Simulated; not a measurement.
The relaxed structure here is a generated cell of InP: the first start was made by placing the elements on the sites of a structure type, and the end was not matched to a known phase here, so it may be hypothetical. Known forms of InP include space group No. 216.

One stationary structure of InP. Space group P4/mmm (No. 123). Level of theory: PBE (plane waves to 420 eV, PAW, scalar-relativistic).

```cif
data_In2P2
_chemical_formula_sum 'In2 P2'
_space_group_name_H-M_alt 'P 1'
_space_group_IT_number 1
_cell_length_a 3.74795
_cell_length_b 3.74795
_cell_length_c 6.77000
_cell_angle_alpha 90.000
_cell_angle_beta 90.000
_cell_angle_gamma 90.000
loop_
_space_group_symop_operation_xyz
  'x, y, z'
loop_
_atom_site_label
_atom_site_type_symbol
_atom_site_fract_x
_atom_site_fract_y
_atom_site_fract_z
_atom_site_occupancy
In1 In 0.50000 0.50000 0.78563 1
In2 In 0.50000 0.50000 0.21437 1
P1 P 0.00000 0.00000 0.66089 1
P2 P 0.00000 0.00000 0.33911 1
```

- Volume per atom: 23.77 Å³
- Density: 5.09 g/cm³
- Band gap: zero (metallic)
- Density of states at the Fermi level: about 0.27 states/eV/atom (0.05 eV Fermi–Dirac broadening, 12×12×7 k-mesh)
- Shortest distances: P–P 2.18 Å; In–P 2.78 Å; In–In 2.90 Å
- k-mesh: 12×12×7

Band energies at high-symmetry points (eV from the Fermi level; labels of this space group; no spin-orbit coupling), from −5 eV up to 1.5 eV:

```csv
point,energies
Γ,-2.33 -2.33 -0.87 -0.43 -0.24 -0.24 0.11
X,-4.46 -2.61 -1.23 1.15
M,-4.56 -3.08 -2.98 -2.98 -1.92 0.17
Z,-3.78 -2.20 -2.20 -0.54 -0.54 -0.46
R,-3.83 -1.21 -0.38 0.66 1.08 1.38
A,-4.77 -4.77 -4.11 -3.51 -3.51 -3.30 -2.71
```

No spin polarisation in the result.

It was reached from a disturbed copy of a Pm-3m (No. 221) cell (CsCl type), against which it lies -0.37 eV/atom.
